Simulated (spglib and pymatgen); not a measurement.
# SnSe structure problem

A powder of SnSe is cubic.

Simulated powder pattern, Cu Kα, λ = 1.54184 Å (kinematic, ideal powder, no thermal factors, no anomalous dispersion; the 18 strongest lines at most, above 1 %, up to 2θ = 90°):

```csv
2θ (°),I/Imax (%)
25.63,7.4
29.68,100
42.47,74
50.26,3.6
52.66,26
61.62,12
67.85,1.4
69.87,33
77.70,24
83.41,1.0
```

**Question.** Assign Miller indices and find the cell.

**Answer.** With 1/d² = (h² + k² + l²)/a², the values of sin²θ stand in the ratios 3 : 4 : 8 : 11 : 12 : 16 : 19 : 20 : 24 : 27. Centring F, a = 6.021 Å, b = 6.021 Å, c = 6.021 Å, α = 90.00°, β = 90.00°, γ = 90.00°. Lines: 25.63° (111), 29.68° (200), 42.47° (220), 50.26° (311), 52.66° (222), 61.62° (400), 67.85° (331), 69.87° (420), 77.70° (422), 83.41° (511)+(333). The structure behind the pattern has space group Fm-3m (No. 225); the lines alone need not fix it.

The structure is the DFT-relaxed one (GGA, GGA+U or r2SCAN) of Materials Project entry mp-2693. Worked out with spglib and pymatgen to 0.01 Å.
